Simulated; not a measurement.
BaTiO3 (R3m), relaxed with r²SCAN (plane waves, PAW): a = b = 5.6806 Å, c = 6.9940 Å, α = β = 90.00°, γ = 120.00°.

* **gap (eV)**: 2.87
* **B₀ by P(V) fit (GPa)**: 116

Problem. The same phase is relaxed and computed with HSE06 in the same code. What are the cell and these values now?

Solution. a = 5.665 Å, b = 5.665 Å, c = 6.986 Å, α = 90.00°, β = 90.00°, γ = 120.00°.

- gap (eV): 4.12
- B₀ by P(V) fit (GPa): 109

B₀ comes from a fit over volumes from 0.91 to 1.09 of the relaxed one, with shape and atoms relaxed at each. The polar distortion shrinks strongly towards the smallest volume (under r²SCAN it all but vanishes there, under HSE06 a small part remains), so B₀ is an average over this range and can differ from the stiffness at the relaxed volume.

Not the usual ambient phase: BaTiO3, R3m (Ba on 3a, Ti on 3a, O on 9b). All cells were relaxed under the symmetry of their starts (and spin orders); stability against distortions was not tested throughout. Named crystals with no word on spin ran without spin polarisation. Spin–orbit coupling is left out wherever it is not named.

Potentials: the earlier of the program's two PAW sets. The files were generated under PBE; for other functionals the program regenerates the frozen cores, and for LDA and PBEsol the local potential too.

The program is a plane-wave DFT code.
